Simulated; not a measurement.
An unnamed-code run. Input:

Unnamed-code input:
```yaml
crystal:
  lattice:
    - [3.9581630559, 0.0, 0.0]
    - [0.0, 3.9581630559, 0.0]
    - [0.0, 0.0, 3.9581630559]
  atoms:
    - { symbol: Al, position: [0.0, 0.0, 0.0] }
    - { symbol: Ru, position: [0.0, 0.5, 0.5] }
    - { symbol: Ru, position: [0.5, 0.0, 0.5] }
    - { symbol: Ru, position: [0.5, 0.5, 0.0] }
    - { symbol: N, position: [0.5, 0.5, 0.5] }
kpoints:
  mp_grid: { grid: [10, 10, 10] }
basis: { xc_grid: 2 }
hamiltonian:
  xc: pbesol
  pseudopotentials: { paw: { folder: ./paw }, kind: paw }
scf:
  occupations: { method: gaussian, width: 0.05 }
relax:
  f_tol: 0.002
  max_steps: 60
  cell: { stress_tol: 0.015 }
output: { eigenvalues: true }
```

Output (shortened):

```
Relaxation: its limit of steps is 60 (relax.max_steps)
Pseudopotentials: kind: paw
Pseudopotential: Al, paw, valence charge 3
Pseudopotential: Ru, paw, valence charge 16
Pseudopotential: N, paw, valence charge 5
Functional definition: PBEsol
Crystal: 5 atoms, lattice volume = 62.013 Å³
Basis set: ecut = 420 eV, 1213 PW (Γ), exchange–correlation on 54×54×54 points (8 copies of the dense FFT grid, shifted against one another)
Bands: 34, of which v1, the nominal top of the filled ones, is band 28 counted from 1 (27 counted from 0)
Symmetry: 48 space group operations
Space group: Pm-3m (ITA 221), of the structure as read, at distance tolerance 4.0e-5 Å
k-points: 56 of 1000
PAW frozen core: Al, regenerated for the run's functional, and the local potential with it
PAW frozen core: Ru, regenerated for the run's functional, and the local potential with it
PAW frozen core: N, regenerated for the run's functional, and the local potential with it
Initial density: superposition of atomic densities (chi_scale 0.1, normalization cell, long waves kept (reshape's long-wave potential 0.01 eV rms))
Initial wavefunctions: pseudopotential atomic-orbital guess
Eigensolver: davidson
Functional: x = pbesol(κ = 0.804, μ = 0.12345679012345678), c = pbesol(β = 0.046)
all-band conjugate gradients solve this SCF's bands
SCF 1 converged in 8 iterations: F = -18353.369991 eV  dr2 = 1.41e-8
relax step   1: F+E_penalty+E_count = -18353.36999144 eV  Δ(F+E_penalty+E_count) = +0.000e0 eV  max|allowed force component| = 0.0 eV/Å  Δτ_max = 0.0000 Å  P = -0.085 GPa  Ω = 62.013 Å³  (8 SCF iters, dr2 threshold 1.00e-7 eV, accepted)
density extrapolation: transplant  |δρ|_rms = 5.407e-2 e/Å³  SAD shift = 4.771e-4 e/Å³
Crystal: 5 atoms, lattice volume = 61.990 Å³
Initial density: handed on by an earlier stage of this run
Initial wavefunctions: those handed on with the density
SCF 2 converged in 6 iterations: F = -18353.370040 eV  dr2 = 3.39e-12
relax step   2: F+E_penalty+E_count = -18353.37003970 eV  Δ(F+E_penalty+E_count) = -4.826e-5 eV  max|allowed force component| = 0.0 eV/Å  Δτ_max = 0.0000 Å  P = +0.019 GPa  Ω = 61.990 Å³  energy of the carried Pulay correction = +4.354e-5 eV  (6 SCF iters, …
density extrapolation: transplant  |δρ|_rms = 5.408e-2 e/Å³  SAD shift = 8.667e-5 e/Å³
Crystal: 5 atoms, lattice volume = 61.994 Å³
SCF 3 converged in 6 iterations: F = -18353.370032 eV  dr2 = 9.57e-13
relax step   3: F+E_penalty+E_count = -18353.37003203 eV  Δ(F+E_penalty+E_count) = +7.664e-6 eV  max|allowed force component| = 0.0 eV/Å  Δτ_max = 0.0000 Å  P = +0.000 GPa  Ω = 61.994 Å³  energy of the carried Pulay correction = +3.563e-5 eV  (6 SCF iters, …
Crystal: 5 atoms, lattice volume = 61.994 Å³
Initial wavefunctions: pseudopotential atomic-orbital guess (no wavefunctions were taken with the density)
SCF 4 converged in 8 iterations: F = -18353.369923 eV  dr2 = 7.21e-16
relax step   4: F+E_penalty+E_count = -18353.36992348 eV  Δ(F+E_penalty+E_count) = +1.086e-4 eV  max|allowed force component| = 0.0 eV/Å  Δτ_max = 0.0000 Å  P = -0.001 GPa  Ω = 61.994 Å³  stress off target by 8.27e-4 GPa  SCF on the basis re-selected at this …
SCF converged after 8 iterations
Stability not checked: this state was not tested for a lower state beside it, because too few of the mixer's solves of this state at the end of the SCF gave a …
Free energy (F): -18353.369923 eV
Harris-Foulkes:  -18353.369923 eV  (|F-HF|=7.28e-12)
Internal energy: -18353.366571 eV  (E = F + TS)
E sigma→0 (E₀):  -18353.368247 eV
Entropy (-TS):   -0.003352 eV (-0.670 meV/atom)
Fermi energy:    18.667946 eV
--- Per-component energies (eV) ---
  E_band       = -317.197595
  E_kinetic    = 1543.376921
  E_local      = -5451.742586  (includes V_loc(G=0)·N_el)
  E_nonlocal   = 1295.139256
  E_hartree    = 1968.225797
  E_xc         = -604.899010
  E_vxc        = -749.714920  (∫ρ·V_xc dr)
  E_paw        = -10904.318226  (= ΣΔE_a)
  E_vpaw       = -890.710698  (= ΣTr[D̂ρ^β])
  E_aug_tail   = 0.002838  (compensation charges beyond the density's cutoff)
  E_ewald      = -6199.958689
  E_core_change = 0.807128  (= ΣΔE_core)
  E_smearing   = -0.003352  (= −TS)
  E_closure    = 0.000000  (closes the sum)
  Σ components = -18353.369923   (vs F -18353.369923, Δ=0.00e0)
--- Forces (eV/Å), atoms counted from 1 ---
  atom   1  Al     0.00000000     0.00000000     0.00000000
  atom   2  Ru     0.00000000     0.00000000     0.00000000
  atom   3  Ru     0.00000000     0.00000000     0.00000000
  atom   4  Ru     0.00000000     0.00000000     0.00000000
  atom   5  N      0.00000000     0.00000000     0.00000000
  max |Σ_I F_I| component: 0.0 eV/Å
--- Stress (GPa, compression-positive) ---
       -0.000827       0.000000       0.000000
        0.000000      -0.000827       0.000000
        0.000000       0.000000      -0.000827
  P = ⅓ Tr σ = -0.0008 GPa (-0.008 kbar)
  The stress holds the Pulay correction. Without it, at fixed plane waves, as pw.x and ABINIT print it: P = -0.3080 GPa
  The stress includes an estimate of the error left by incomplete SCF convergence (largest component 0.0000 GPa).
--- Band table (eV; the first three rows and the last of 56) ---
  k-point 0: bands = ["-54.2284", "-54.1112", "-54.1112", "-24.8611", "-24.8611", "-24.8611", "-23.9285", "-23.9285", "-23.9285", "-23.9242", "-23.9242", "-23.9242", "-0.2224", "10.0351", "13.3024", "13.3024", "13.3024", "13.4428", "13.4428", "13.4428", …
  k-point 1: bands = ["-54.2258", "-54.1137", "-54.1111", "-24.8577", "-24.8577", "-24.8561", "-23.9366", "-23.9309", "-23.9309", "-23.9254", "-23.9254", "-23.9249", "-0.1507", "10.1315", "12.8468", "12.9719", "12.9719", "13.4742", "13.7882", "13.7882", …
  k-point 2: bands = ["-54.2186", "-54.1210", "-54.1111", "-24.8486", "-24.8486", "-24.8428", "-23.9583", "-23.9402", "-23.9402", "-23.9267", "-23.9260", "-23.9260", "0.0458", "10.3975", "11.8943", "12.6377", "12.6377", "13.5607", "14.0681", "14.1485", …
  k-point 55: bands = ["-54.1497", "-54.1497", "-54.1497", "-25.3375", "-24.5232", "-24.5232", "-24.1836", "-24.1836", "-24.1836", "-23.7577", "-23.7577", "-23.7577", "2.5533", "8.7724", "8.7724", "8.7724", "11.6893", "15.5364", "15.5364", "15.5364", …
  band table: 34 of 34 bands, residual norms ≤ 1.0e-3 eV
--- Relaxed structure (3 steps of the walk, 3 accepted, 1 SCFs on fresh bases) ---
  F+E_penalty+E_count = -18353.36992348 eV   max|allowed force component| = 0.0 eV/Å   (the final SCF, on the basis selected at the relaxed cell)
to start a new deck from the relaxed geometry:
  cell:  # Å, volume = 61.9941 Å³
    - [3.957765954744159, 0.0, 0.0]
    - [0.0, 3.957765954744159, 0.0]
    - [0.0, 0.0, 3.957765954744159]
  atoms:
    - { symbol: Al, position: [0.0, 0.0, -7.919461190722021e-40] }
    - { symbol: Ru, position: [0.0, 0.5, 0.5] }
    - { symbol: Ru, position: [0.5, 0.0, 0.5] }
    - { symbol: Ru, position: [0.5, 0.5, 0.0] }
    - { symbol: N, position: [0.5, 0.5, 0.5] }
```

Cost: very roughly 21 core-seconds on shared cores.

The start of the workflow was typed in or built on a structure type; neither database checked (COD, Materials Project) lists it. Its standing as an ambient phase is unchecked. Symmetry was held in the PBEsol relaxation; whether a distortion lowers the energy is not shown. The run is not spin-polarised. Spin–orbit coupling is left out wherever it is not named.

Potentials: the earlier of the program's two PAW sets. The files were generated under PBE; for other functionals the program regenerates the frozen cores, and for LDA and PBEsol the local potential too.

The unnamed code is a plane-wave DFT program.
